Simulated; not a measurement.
SiO2 (rutile) was relaxed and computed twice (plane waves, PAW), once with LDA and once with r²SCAN.

```csv
,run 1,run 2
cell,"a = 4.1848 Å, b = 4.1848 Å, c = 2.6684 Å, α = 90.00°, β = 90.00°, γ = 90.00°","a = b = 4.155 Å, c = 2.661 Å, α = β = γ = 90.00°"
gap (eV),6.53,5.82
ΔH_f (eV/atom),-2.85,-2.92
B₀ by P(V) fit (GPa),296,303
K_Hill (GPa),311,314
G_Hill (GPa),226,221
ε∞,3.26,3.43
ε0,10.6,10.4
"highest Γ mode, no LO–TO term (cm⁻¹)",958,947
electron conductivity mass (mₑ),0.44,0.47
Θ_D (K),1210,1190
```

### Question
Which run used which functional?

### Answer
Run 1 is r²SCAN, run 2 is LDA.

Not the usual ambient phase: SiO2, rutile. All cells were relaxed under the symmetry of their starts (and spin orders); stability against distortions was not tested throughout.

Potentials: the earlier of the program's two PAW sets. The files were generated under PBE; for other functionals the program regenerates the frozen cores, and for LDA and PBEsol the local potential too.

The program is a plane-wave DFT code.

Formation energies count from the lowest solids of the elements computed at the same level, not from gases.
